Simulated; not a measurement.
Input:

Input:
```yaml
crystal:
  lattice:
    - [0.0, 3.8606563491, 3.8606563491]
    - [3.8606563491, 0.0, 3.8606563491]
    - [3.8606563491, 3.8606563491, 0.0]
  atoms:
    - { symbol: Ag, position: [0.75, 0.75, 0.75] }
    - { symbol: Ag, position: [0.5, 0.5, 0.5] }
    - { symbol: Ag, position: [0.125, 0.625, 0.125] }
    - { symbol: Ag, position: [0.125, 0.125, 0.125] }
    - { symbol: Ag, position: [0.625, 0.125, 0.125] }
    - { symbol: Ag, position: [0.125, 0.125, 0.625] }
kpoints:
  mp_grid: { grid: [9, 9, 9] }
  band_path:
    path:
      - [[0.0, 0.0, 0.0], [0.5, 0.0, 0.5], [0.625, 0.25, 0.625]]  # Γ-X-U
      - [[0.375, 0.375, 0.75], [0.0, 0.0, 0.0], [0.5, 0.5, 0.5], [0.5, 0.25, 0.75], [0.5, 0.0, 0.5]]  # K-Γ-L-W-X
    npoints: 18
basis: { xc_grid: 2 }
hamiltonian:
  xc: pbe
  pseudopotentials: { paw: { folder: ./paw }, kind: paw }
scf:
  n_extra_bands: 12
  convergence: { dr2_threshold: 0.0000000001 }
  occupations: { method: gaussian, width: 0.1 }
checkpoint: { write: metal.run }
output:
  forces: true
  stress: true
  eigenvalues: true
  cutoff_correction: 700 eV
  dos:
    e_range: [-15.0, 12.0]
    de: 0.05
    nscf_kmesh: { grid: [14, 14, 14] }
    projected: { site_lists: { cell: [Ag] } }
```

Output (shortened):

```
Pseudopotential: Ag, paw, valence charge 19
Functional definition: PBE
Crystal: 6 atoms, lattice volume = 115.084 Å³
Basis set: ecut = 420 eV, 2229 PW (Γ), exchange–correlation on 80×80×80 points (8 copies of the dense FFT grid, shifted against one another)
Bands: 69, of which v1, the nominal top of the filled ones, is band 57 counted from 1 (56 counted from 0)
Symmetry: 48 space group operations
Space group: Fd-3m (ITA 227), of the structure as read, at distance tolerance 4.9e-5 Å
k-points: 35 of 729
SCF iter   1: F=—  HF=-45543.985352 eV  |F-HF|=—  |Δ(HF+E_count)|=         —  Δρ=5.98e-2  dr2=4.50e0  ethr=3.10e-3  ⟨swp⟩=5.0  Hψ=7439  notcnv=0  defer=48
preconditioner: auto → Kerker (q_TF=auto, 2.724 Å⁻¹)
SCF iter   2: F=—  HF=-45542.941478 eV  |F-HF|=—  |Δ(HF+E_count)|=    1.04e0  Δρ=2.06e-2  dr2=5.34e-1  ethr=3.10e-3  ⟨swp⟩=2.5  Hψ=4313  notcnv=0  defer=187
SCF iter   3: F=—  HF=-45542.813469 eV  |F-HF|=—  |Δ(HF+E_count)|=   1.28e-1  Δρ=8.55e-3  dr2=7.36e-2  ethr=4.69e-4  ⟨swp⟩=2.3  Hψ=2975  notcnv=0  defer=187
SCF iter   4: F=—  HF=-45542.812496 eV  |F-HF|=—  |Δ(HF+E_count)|=   9.73e-4  Δρ=2.06e-3  dr2=2.77e-3  ethr=6.46e-5  ⟨swp⟩=2.1  Hψ=3228  notcnv=0  defer=187
SCF iter   5: F=—  HF=-45542.813674 eV  |F-HF|=—  |Δ(HF+E_count)|=   1.18e-3  Δρ=2.83e-4  dr2=9.69e-5  ethr=2.43e-6  ⟨swp⟩=2.1  Hψ=3706  notcnv=0  defer=187
SCF iter   6: F=—  HF=-45542.813702 eV  |F-HF|=—  |Δ(HF+E_count)|=   2.86e-5  Δρ=9.72e-5  dr2=6.64e-6  ethr=8.50e-8  ⟨swp⟩=2.2  Hψ=3310  notcnv=0  defer=187
SCF iter   7: F=—  HF=-45542.813706 eV  |F-HF|=—  |Δ(HF+E_count)|=   3.37e-6  Δρ=2.63e-5  dr2=1.25e-6  ethr=5.83e-9  ⟨swp⟩=2.0  Hψ=4169  notcnv=0  defer=187
SCF iter   8: F=—  HF=-45542.813706 eV  |F-HF|=—  |Δ(HF+E_count)|=   6.93e-8  Δρ=9.83e-6  dr2=1.71e-7  ethr=1.10e-9  ⟨swp⟩=2.0  Hψ=2861  notcnv=0  defer=187
SCF iter  11: F=-45542.813706 eV  HF=-45542.813706 eV  |F-HF|=1.46e-11  |Δ(HF+E_count)|=  1.09e-10  Δρ=1.56e-7  dr2=2.94e-11  ethr=1.00e-12  ⟨swp⟩=8.3  Hψ=11704  notcnv=0
SCF 1 converged in 11 iterations: F = -45542.813706 eV  dr2 = 2.94e-11
NSCF: frozen V_eff on 110 k-points
NSCF: frozen V_eff on 104 k-points
SCF converged after 11 iterations
Free energy (F): -45542.813706 eV
Harris-Foulkes:  -45542.813706 eV  (|F-HF|=1.46e-11)
Internal energy: -45542.805988 eV  (E = F + TS)
E sigma→0 (E₀):  -45542.809847 eV
Entropy (-TS):   -0.007718 eV (-1.286 meV/atom)
Estimated correction to a cutoff of 700 eV: -0.015143 eV
Fermi energy:    14.862594 eV
--- Per-component energies (eV) ---
  E_band       = -1669.900459
  E_kinetic    = 2804.683780
  E_local      = -13959.852969  (includes V_loc(G=0)·N_el)
  E_nonlocal   = 191.644851
  E_hartree    = 6751.134945
  E_xc         = -951.653927
  E_vxc        = -1204.139567  (∫ρ·V_xc dr)
  E_paw        = -23734.574688  (= ΣΔE_a)
  E_vpaw       = -3004.508664  (= ΣTr[D̂ρ^β])
  E_aug_tail   = 0.002331  (compensation charges beyond the density's cutoff)
  E_ewald      = -16644.190311
  E_smearing   = -0.007718  (= −TS)
  E_closure    = 0.000000  (closes the sum)
  Σ components = -45542.813706   (vs F -45542.813706, Δ=0.00e0)
  [band-id]    e_kinetic+e_local+e_nonlocal+2·e_hartree+e_vxc+e_vpaw+e_augmentation_tail = -1669.900349   (vs E_band -1669.900459, Δ=1.11e-4)
--- Forces (eV/Å), atoms counted from 1 ---
  atom   1  Ag     0.00000000     0.00000000     0.00000000
  atom   2  Ag     0.00000000     0.00000000     0.00000000
  atom   3  Ag     0.00000000     0.00000000     0.00000000
  atom   4  Ag     0.00000000     0.00000000     0.00000000
  atom   5  Ag     0.00000000     0.00000000     0.00000000
  atom   6  Ag     0.00000000     0.00000000     0.00000000
  max |Σ_I F_I| component: 4.63e-18 eV/Å
--- Stress (GPa, compression-positive) ---
        0.006743       0.000000       0.000000
        0.000000       0.006743       0.000000
        0.000000       0.000000       0.006743
  P = ⅓ Tr σ = 0.0067 GPa (0.067 kbar)
--- Band table (eV; the first three rows and the last of 35) ---
  k-point 0: bands = ["-77.0794", "-77.0533", "-77.0533", "-77.0533", "-76.6940", "-76.6929", "-40.7619", "-40.6029", "-40.6029", "-40.6029", "-40.5425", "-40.5425", "-40.4631", "-40.4631", "-40.4631", "-40.4542", "-40.4542", "-40.4542", "-40.1772", …
  k-point 1: bands = ["-77.0788", "-77.0539", "-77.0533", "-77.0533", "-76.6939", "-76.6929", "-40.7568", "-40.6023", "-40.6008", "-40.6008", "-40.5414", "-40.5414", "-40.4688", "-40.4644", "-40.4644", "-40.4562", "-40.4562", "-40.4542", "-40.1772", …
  k-point 2: bands = ["-77.0772", "-77.0555", "-77.0533", "-77.0533", "-76.6939", "-76.6930", "-40.7433", "-40.6003", "-40.5953", "-40.5953", "-40.5376", "-40.5376", "-40.4847", "-40.4712", "-40.4712", "-40.4588", "-40.4588", "-40.4542", "-40.1771", …
  k-point 34: bands = ["-77.0681", "-77.0646", "-77.0533", "-77.0533", "-76.6935", "-76.6933", "-40.6698", "-40.6426", "-40.5624", "-40.5613", "-40.5312", "-40.5246", "-40.5124", "-40.5049", "-40.4866", "-40.4739", "-40.4713", "-40.4692", "-40.1778", …
```

Cost: very roughly 80 core-seconds on shared cores.

The start of the workflow was typed in or built on a structure type; neither database checked (COD, Materials Project) lists it. It is not the phase usual at ambient conditions (space group No. 225). The cell was relaxed with PBE under the symmetry of its start; its stability against distortions is not shown here. The run is not spin-polarised. Scalar-relativistic: spin–orbit coupling is off unless named, which matters more the heavier the elements.

Potentials: the earlier of the program's two PAW sets.

The program is a plane-wave DFT code.
